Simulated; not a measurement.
A run. Input:

Input:
```yaml
crystal:
  lattice:
    - [-1.8262165511, 1.8262165511, 4.4508411531]
    - [1.8262165511, -1.8262165511, 4.4508411531]
    - [1.8262165511, 1.8262165511, -4.4508411531]
  atoms:
    - { symbol: Lu, position: [0.0, 0.0, 0.0] }
    - { symbol: Au, position: [0.6644000564, 0.6644000564, 0.0] }
    - { symbol: Au, position: [0.3355999436, 0.3355999436, 0.0] }
kpoints:
  mp_grid: { grid: [16, 16, 16] }
hamiltonian:
  xc: r2scan
  pseudopotentials: { kind: paw }
scf:
  occupations: { method: gaussian, width: 0.1 }
relax:
  f_tol: 0.01
  max_steps: 60
  cell: { stress_tol: 0.015 }
output: { eigenvalues: true }
```

Output (shortened):

```
Pseudopotential: Lu, paw, valence charge 25
Pseudopotential: Au, paw, valence charge 19
Functional definition: r2SCAN
Crystal: 3 atoms, lattice volume = 59.375 Å³
Basis set: ecut = 500 eV, 1509 PW (Γ), exchange–correlation on 160×160×160 points (64 copies of the dense FFT grid, shifted against one another)
Bands: 38, of which v1, the nominal top of the filled ones, is band 32 counted from 1 (31 counted from 0)
Symmetry: 16 space group operations
Space group: I4/mmm (ITA 139), of the structure as read, at distance tolerance 3.9e-5 Å
k-points: 349 of 4096
SCF iter   1: F=—  HF=-41073.492727 eV  |F-HF|=—  |Δ(HF+E_count)|=         —  Δρ=1.24e-2  dr2=1.06e-1  dr2_τ=4.30e-2  ethr=1.77e-3  ⟨swp⟩=5.1  Hψ=59874  notcnv=0
preconditioner: auto → Kerker (q_TF=auto, 2.755 Å⁻¹)
SCF iter   2: F=—  HF=-41073.504806 eV  |F-HF|=—  |Δ(HF+E_count)|=   1.21e-2  Δρ=6.86e-3  dr2=3.34e-2  dr2_τ=4.67e-3  ethr=1.69e-4  ⟨swp⟩=3.7  Hψ=37278  notcnv=0  defer=570
SCF iter   3: F=—  HF=-41073.493146 eV  |F-HF|=—  |Δ(HF+E_count)|=   1.17e-2  Δρ=3.94e-3  dr2=1.25e-2  dr2_τ=8.02e-4  ethr=5.30e-5  ⟨swp⟩=2.6  Hψ=22227  notcnv=0  defer=570
SCF iter   4: F=—  HF=-41073.492702 eV  |F-HF|=—  |Δ(HF+E_count)|=   4.44e-4  Δρ=1.64e-3  dr2=1.86e-3  dr2_τ=1.03e-4  ethr=1.98e-5  ⟨swp⟩=2.3  Hψ=24450  notcnv=0  defer=569
SCF iter   5: F=—  HF=-41073.492944 eV  |F-HF|=—  |Δ(HF+E_count)|=   2.42e-4  Δρ=4.25e-4  dr2=2.35e-4  dr2_τ=6.81e-6  ethr=2.95e-6  ⟨swp⟩=2.0  Hψ=23562  notcnv=0  defer=569
SCF iter   6: F=—  HF=-41073.492933 eV  |F-HF|=—  |Δ(HF+E_count)|=   1.16e-5  Δρ=1.50e-4  dr2=9.21e-6  dr2_τ=1.45e-6  ethr=3.73e-7  ⟨swp⟩=2.0  Hψ=23281  notcnv=0  defer=569
SCF iter   7: F=—  HF=-41073.492932 eV  |F-HF|=—  |Δ(HF+E_count)|=   1.12e-7  Δρ=2.98e-5  dr2=8.73e-7  dr2_τ=1.72e-8  ethr=1.46e-8  ⟨swp⟩=2.1  Hψ=22761  notcnv=0  defer=569
SCF iter   8: F=—  HF=-41073.492933 eV  |F-HF|=—  |Δ(HF+E_count)|=   4.67e-7  Δρ=1.23e-5  dr2=1.65e-7  dr2_τ=5.12e-9  ethr=1.39e-9  ⟨swp⟩=2.0  Hψ=22581  notcnv=0  defer=569
SCF iter   9: F=-41073.492933 eV  HF=-41073.492933 eV  |F-HF|=3.17e-8  |Δ(HF+E_count)|=   8.33e-8  Δρ=3.84e-6  dr2=2.12e-8  dr2_τ=4.07e-10  ethr=1.59e-10  ⟨swp⟩=12.4  Hψ=77499  notcnv=0
SCF 1 converged in 9 iterations: F = -41073.492933 eV  dr2 = 2.12e-8
relax step   1: F+E_penalty+E_count = -41073.49293293 eV  Δ(F+E_penalty+E_count) = +0.000e0 eV  max|allowed force component| = 3.004e-3 eV/Å  Δτ_max = 0.0000 Å  P = -0.027 GPa  Ω = 59.375 Å³  (9 SCF iters, dr2 threshold 1.00e-7 eV, accepted)
Crystal: 3 atoms, lattice volume = 59.329 Å³
iter 1 solved again at ethr=1.45e-7 eV; its pass at ethr=3.10e-3 eV (dr2=9.16e-5 eV) is discarded
SCF iter   1: F=—  HF=-41073.492696 eV  |F-HF|=—  |Δ(HF+E_count)|=         —  Δρ=2.60e-4  dr2=8.10e-5  dr2_τ=3.71e-4  ethr=1.45e-7  ⟨swp⟩=3.0  Hψ=69324  notcnv=0
preconditioner: auto → Kerker (q_TF=auto, 2.756 Å⁻¹)
SCF iter   2: F=—  HF=-41073.492972 eV  |F-HF|=—  |Δ(HF+E_count)|=   2.77e-4  Δρ=1.26e-4  dr2=1.82e-5  dr2_τ=9.82e-7  ethr=1.29e-7  ⟨swp⟩=2.0  Hψ=20866  notcnv=0
SCF iter   3: F=—  HF=-41073.492966 eV  |F-HF|=—  |Δ(HF+E_count)|=   6.16e-6  Δρ=5.97e-5  dr2=5.54e-6  dr2_τ=1.39e-7  ethr=2.88e-8  ⟨swp⟩=2.0  Hψ=20051  notcnv=0
SCF iter   4: F=—  HF=-41073.492967 eV  |F-HF|=—  |Δ(HF+E_count)|=   5.34e-7  Δρ=3.67e-5  dr2=9.25e-7  dr2_τ=9.71e-8  ethr=8.80e-9  ⟨swp⟩=2.0  Hψ=22886  notcnv=0
SCF iter   5: F=—  HF=-41073.492966 eV  |F-HF|=—  |Δ(HF+E_count)|=   5.05e-7  Δρ=2.05e-5  dr2=2.05e-7  dr2_τ=1.44e-8  ethr=1.47e-9  ⟨swp⟩=2.7  Hψ=27038  notcnv=0
SCF iter   6: F=—  HF=-41073.492966 eV  |F-HF|=—  |Δ(HF+E_count)|=   3.51e-8  Δρ=4.76e-6  dr2=2.53e-8  dr2_τ=9.77e-10  ethr=3.25e-10  ⟨swp⟩=2.0  Hψ=21643  notcnv=0
SCF iter   7: F=-41073.492966 eV  HF=-41073.492966 eV  |F-HF|=1.67e-10  |Δ(HF+E_count)|=   2.88e-9  Δρ=2.22e-6  dr2=3.85e-9  dr2_τ=2.73e-10  ethr=2.30e-11  ⟨swp⟩=7.6  Hψ=68864  notcnv=0
SCF 2 converged in 7 iterations: F = -41073.492966 eV  dr2 = 3.85e-9
relax step   2: F+E_penalty+E_count = -41073.49296630 eV  Δ(F+E_penalty+E_count) = -3.337e-5 eV  max|allowed force component| = 5.711e-3 eV/Å  Δτ_max = 0.0006 Å  P = +0.051 GPa  Ω = 59.329 Å³  energy of the carried Pulay correction = +1.996e-5 eV  (7 SCF …
Crystal: 3 atoms, lattice volume = 59.359 Å³
iter 1 solved again at ethr=3.48e-8 eV; its pass at ethr=3.10e-3 eV (dr2=2.19e-5 eV) is discarded
SCF iter   1: F=—  HF=-41073.492892 eV  |F-HF|=—  |Δ(HF+E_count)|=         —  Δρ=1.40e-4  dr2=2.33e-5  dr2_τ=1.14e-4  ethr=3.48e-8  ⟨swp⟩=3.0  Hψ=65112  notcnv=0
preconditioner: auto → Kerker (q_TF=auto, 2.756 Å⁻¹)
SCF iter   2: F=—  HF=-41073.492967 eV  |F-HF|=—  |Δ(HF+E_count)|=   7.50e-5  Δρ=6.49e-5  dr2=4.09e-6  dr2_τ=3.59e-7  ethr=3.48e-8  ⟨swp⟩=2.0  Hψ=20110  notcnv=0
SCF iter   3: F=—  HF=-41073.492964 eV  |F-HF|=—  |Δ(HF+E_count)|=   2.74e-6  Δρ=3.45e-5  dr2=1.49e-6  dr2_τ=4.35e-8  ethr=6.49e-9  ⟨swp⟩=2.0  Hψ=19594  notcnv=0
SCF iter   4: F=—  HF=-41073.492964 eV  |F-HF|=—  |Δ(HF+E_count)|=   2.30e-7  Δρ=1.81e-5  dr2=2.89e-7  dr2_τ=2.94e-8  ethr=2.36e-9  ⟨swp⟩=2.0  Hψ=23025  notcnv=0
SCF iter   5: F=—  HF=-41073.492964 eV  |F-HF|=—  |Δ(HF+E_count)|=   1.21e-7  Δρ=8.89e-6  dr2=5.83e-8  dr2_τ=3.30e-9  ethr=4.59e-10  ⟨swp⟩=2.0  Hψ=23754  notcnv=0
SCF iter   6: F=-41073.492964 eV  HF=-41073.492964 eV  |F-HF|=2.53e-9  |Δ(HF+E_count)|=   8.86e-9  Δρ=2.69e-6  dr2=8.20e-9  dr2_τ=3.47e-10  ethr=2.04e-11  ⟨swp⟩=5.0  Hψ=71977  notcnv=0
SCF 3 converged in 6 iterations: F = -41073.492964 eV  dr2 = 8.20e-9
relax step   3: F+E_penalty+E_count = -41073.49296409 eV  Δ(F+E_penalty+E_count) = +2.213e-6 eV  max|allowed force component| = 4.185e-4 eV/Å  Δτ_max = 0.0005 Å  P = -0.008 GPa  Ω = 59.359 Å³  energy of the carried Pulay correction = +6.790e-6 eV  (6 SCF …
Crystal: 3 atoms, lattice volume = 59.359 Å³
iter 1 solved again at ethr=7.16e-9 eV; its pass at ethr=3.10e-3 eV (dr2=4.51e-6 eV) is discarded
SCF iter   1: F=—  HF=-41073.492525 eV  |F-HF|=—  |Δ(HF+E_count)|=         —  Δρ=3.11e-4  dr2=1.02e-6  dr2_τ=4.71e-9  ethr=7.16e-9  ⟨swp⟩=4.9  Hψ=116365  notcnv=0
preconditioner: auto → Kerker (q_TF=auto, 2.756 Å⁻¹)
SCF iter   2: F=—  HF=-41073.492829 eV  |F-HF|=—  |Δ(HF+E_count)|=   3.03e-4  Δρ=1.58e-4  dr2=2.62e-7  dr2_τ=6.12e-6  ethr=1.63e-9  ⟨swp⟩=2.0  Hψ=22113  notcnv=0
SCF iter   3: F=—  HF=-41073.492956 eV  |F-HF|=—  |Δ(HF+E_count)|=   1.27e-4  Δρ=2.14e-6  dr2=9.53e-10  dr2_τ=7.14e-10  ethr=4.16e-10  ⟨swp⟩=2.1  Hψ=22299  notcnv=0
SCF iter   4: F=—  HF=-41073.492956 eV  |F-HF|=—  |Δ(HF+E_count)|=   6.29e-9  Δρ=1.43e-6  dr2=5.51e-10  dr2_τ=8.47e-11  ethr=1.51e-12  ⟨swp⟩=3.0  Hψ=32138  notcnv=0
SCF iter   5: F=—  HF=-41073.492956 eV  |F-HF|=—  |Δ(HF+E_count)|=   1.67e-9  Δρ=6.67e-7  dr2=1.50e-10  dr2_τ=8.69e-12  ethr=1.00e-12  ⟨swp⟩=2.0  Hψ=21495  notcnv=0
SCF iter   6: F=—  HF=-41073.492956 eV  |F-HF|=—  |Δ(HF+E_count)|=  4.00e-10  Δρ=1.59e-7  dr2=2.02e-11  dr2_τ=9.24e-13  ethr=1.00e-12  ⟨swp⟩=2.0  Hψ=20467  notcnv=0
SCF iter   7: F=—  HF=-41073.492956 eV  |F-HF|=—  |Δ(HF+E_count)|=  2.18e-11  Δρ=1.02e-7  dr2=4.63e-12  dr2_τ=9.11e-14  ethr=1.00e-12  ⟨swp⟩=1.2  Hψ=13366  notcnv=0
SCF iter   8: F=—  HF=-41073.492956 eV  |F-HF|=—  |Δ(HF+E_count)|=  7.28e-12  Δρ=4.04e-8  dr2=5.24e-13  dr2_τ=3.03e-14  ethr=1.00e-12  ⟨swp⟩=8.0  Hψ=81802  notcnv=0
SCF iter   9: F=-41073.492956 eV  HF=-41073.492956 eV  |F-HF|=0.00e0  |Δ(HF+E_count)|=  2.91e-11  Δρ=3.44e-8  dr2=1.81e-13  dr2_τ=5.28e-15  ethr=1.00e-12  ⟨swp⟩=6.0  Hψ=62915  notcnv=0
SCF 4 converged in 9 iterations: F = -41073.492956 eV  dr2 = 1.81e-13
relax step   4: F+E_penalty+E_count = -41073.49295604 eV  Δ(F+E_penalty+E_count) = +8.055e-6 eV  max|allowed force component| = 4.055e-4 eV/Å  Δτ_max = 0.0000 Å  P = -0.008 GPa  Ω = 59.359 Å³  stress off target by 1.22e-2 GPa  SCF on the basis re-selected at …
basis re-selected at this cell: Δ(F+E_penalty+E_count) = +8.055e-6 eV, ΔP =  0.000 GPa vs the last step
the relaxation is at rest under the 16 symmetry operations that the run kept from its start: a minimum is not shown …
SCF converged after 9 iterations
Free energy (F): -41073.492956 eV
Harris-Foulkes:  -41073.492956 eV  (|F-HF|=0.00e0)
Internal energy: -41073.488753 eV  (E = F + TS)
E sigma→0 (E₀):  -41073.490855 eV
Entropy (-TS):   -0.004203 eV (-1.401 meV/atom)
Fermi energy:    18.780698 eV
--- Per-component energies (eV) ---
  E_band       = -431.060433
  E_kinetic    = 1631.027274
  E_local      = -9817.507246  (includes V_loc(G=0)·N_el)
  E_nonlocal   = 715.487280
  E_hartree    = 4138.404398
  E_xc         = -653.663078
  E_vxc        = -911.052975  (∫ρ·V_xc dr)
  E_paw        = -26843.169007  (= ΣΔE_a)
  E_vpaw       = -384.691200  (= ΣTr[D̂ρ^β])
  E_aug_tail   = 0.001398  (compensation charges beyond the density's cutoff)
  E_vtau       = 58.866232  (kinetic-family band-sum trace: ∫τ·v_τ [+ j·A + Jᵃ·Aᵃ] dr)
  E_ewald      = -10244.394648
  E_core_change = 0.324876  (= ΣΔE_core)
  E_smearing   = -0.004203  (= −TS)
  E_closure    = 0.000000  (closes the sum)
  Σ components = -41073.492956   (vs F -41073.492956, Δ=0.00e0)
  [band-id]    e_kinetic+e_local+e_nonlocal+2·e_hartree+e_vxc+e_vpaw+e_augmentation_tail+e_vtau = -431.060441   (vs E_band -431.060433, Δ=-8.77e-6)
--- Forces (eV/Å), atoms counted from 1 ---
  atom   1  Lu     0.00000000     0.00000000     0.00000000
  atom   2  Au     0.00000000     0.00000000    -0.00040551
  atom   3  Au     0.00000000     0.00000000     0.00040551
  max |Σ_I F_I| component: 6.94e-18 eV/Å
--- Stress (GPa, compression-positive) ---
       -0.006127       0.000000       0.000000
        0.000000      -0.006127       0.000000
        0.000000       0.000000      -0.012229
  P = ⅓ Tr σ = -0.0082 GPa (-0.082 kbar)
--- Band table (eV; the first three rows and the last of 349) ---
  k-point 0: bands = ["-89.4633", "-89.4567", "-40.3528", "-40.2936", "-40.2936", "-40.2692", "-40.2488", "-40.2488", "-39.1812", "-9.2434", "-9.1810", "-9.1810", "9.6699", "12.6568", "13.3069", "13.3343", "13.4888", "13.4959", "13.4959", "13.6079", …
  k-point 1: bands = ["-89.4632", "-89.4568", "-40.3525", "-40.2940", "-40.2938", "-40.2676", "-40.2510", "-40.2487", "-39.1806", "-9.2420", "-9.1874", "-9.1864", "9.7926", "12.6924", "13.2341", "13.3400", "13.4394", "13.4912", "13.5451", "13.5723", …
  k-point 2: bands = ["-89.4629", "-89.4570", "-40.3518", "-40.2953", "-40.2939", "-40.2636", "-40.2572", "-40.2487", "-39.1790", "-9.2380", "-9.2049", "-9.2018", "10.1421", "12.7969", "13.0262", "13.3154", "13.4620", "13.4772", "13.5316", "13.5926", …
  k-point 348: bands = ["-89.4615", "-89.4585", "-40.3278", "-40.2990", "-40.2984", "-40.2984", "-40.2439", "-40.2439", "-39.1758", "-9.2581", "-9.1792", "-9.1792", "11.7025", "12.1540", "12.3050", "12.5486", "13.1718", "13.1718", "13.2362", "13.5673", …
--- Relaxed structure (3 steps of the walk, 3 accepted, 1 SCFs on fresh bases) ---
  F+E_penalty+E_count = -41073.49295604 eV   max|allowed force component| = 4.055e-4 eV/Å   (the final SCF, on the basis selected at the relaxed cell)
  cell:  # Å, volume = 59.3586 Å³
    - [-1.825275817909518, 1.825275817909518, 4.454166710360477]
    - [1.825275817909518, -1.825275817909518, 4.454166710360477]
    - [1.825275817909518, 1.825275817909518, -4.454166710360477]
  atoms:
    - { symbol: Lu, position: [0.0, 0.0, 0.0] }
    - { symbol: Au, position: [0.664384127798546, 0.664384127798546, 0.0] }
    - { symbol: Au, position: [0.3356158722014538, 0.3356158722014538, 0.0] }
```

Cost: around 6 core-minutes (rough) on shared cores.

The first step of the workflow began from a Materials Project structure, measured or hypothetical; the Crystallography Open Database copy checked does not list it. Whether it is the stable phase at ambient conditions was not checked. The r²SCAN relaxation kept the symmetry of its start; its stability against distortions is not shown here. Spin–orbit coupling is left out wherever it is not named.

Potentials: the later of the program's two PAW sets.

The program is a plane-wave DFT code.
